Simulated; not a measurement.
Method: DFT PBE, scalar-relativistic, plane waves, PAW. Cutoff 420 eV, Γ-centred meshes of about 0.25 Å⁻¹ or finer for metals and 0.3 Å⁻¹ for insulators (2π included), Gaussian smearing. No spin polarisation.

A search for HfIn2Se5 relaxed 16 candidates briefly (structure types from databases with the species swapped, cells proposed by chemical analogy and random cells on Wyckoff sites, of up to 16 atoms) and refined the best few, then tested the leader with random kicks and phonons.

Energies over the elements count from the elements' standard structures at the same level, with no fitted energy shifts.

Problem. What did the search find?

Solution. Space group P3m1 (No. 156), trigonal, a = 3.967 Å, c = 17.759 Å. Hf has 6 Se at 2.73–2.74 Å; In on its first site has 4 Se at 2.54–2.64 Å; around In on its second site lie 3 Se at 2.68 Å and 3 Se at 2.86 Å; Se on its first site has 3 In at 2.64 Å; Se on its second site is surrounded by 1 In at 2.54 Å and 3 In at 2.86 Å; 3 more sites not described. It came from a cell proposed by chemical analogy (P3m1). The next of the refined candidates lies 6 meV/atom higher, a margin that mesh noise or the functional's error could turn. Its energy over the elements is −0.794 eV/atom, and it has a gap of 0.75 eV on the mesh. Its phonons show no imaginary mode at Γ, the only point computed. With its atoms moved at random it came back. 1 candidate of the short list didn't finish refining.

Space group P3m1 (No. 156). a = 3.967 Å, b = 3.967 Å, c = 17.759 Å, α = 90.00°, β = 90.00°, γ = 120.00°
```json
{"atom": "Hf", "site": "1a", "symmetry": "3m.", "x": "0.0000", "y": "0.0000", "z": "0.0002"}
{"atom": "In", "site": "1c", "symmetry": "3m.", "x": "0.6667", "y": "0.3333", "z": "0.6209"}
{"atom": "In", "site": "1b", "symmetry": "3m.", "x": "0.3333", "y": "0.6667", "z": "0.3811"}
{"atom": "Se", "site": "1a", "symmetry": "3m.", "x": "0.0000", "y": "0.0000", "z": "0.6948"}
{"atom": "Se", "site": "1c", "symmetry": "3m.", "x": "0.6667", "y": "0.3333", "z": "0.4776"}
{"atom": "Se", "site": "1a", "symmetry": "3m.", "x": "0.0000", "y": "0.0000", "z": "0.3031"}
{"atom": "Se", "site": "1b", "symmetry": "3m.", "x": "0.3333", "y": "0.6667", "z": "0.0834"}
{"atom": "Se", "site": "1c", "symmetry": "3m.", "x": "0.6667", "y": "0.3333", "z": "0.9159"}
```

It is the lowest that this search found, not a proven ground state; larger cells weren't tried, and a mixture of other phases may lie lower. No dispersion correction is applied, so the spacing and binding between layers, chains or molecules are poorly described. These runs have no spin–orbit coupling, which can matter for Hf. Kohn–Sham gaps at this level usually fall short of measured ones. The reference form of Se is held partly by dispersion forces, which this level lacks. The runs of the search kept here took about 220 CPU minutes on Intel(R) Xeon(R) 6975P-C (Granite Rapids), a shared host. Some types were kept out of the candidates beforehand, so the set may lack a known form.
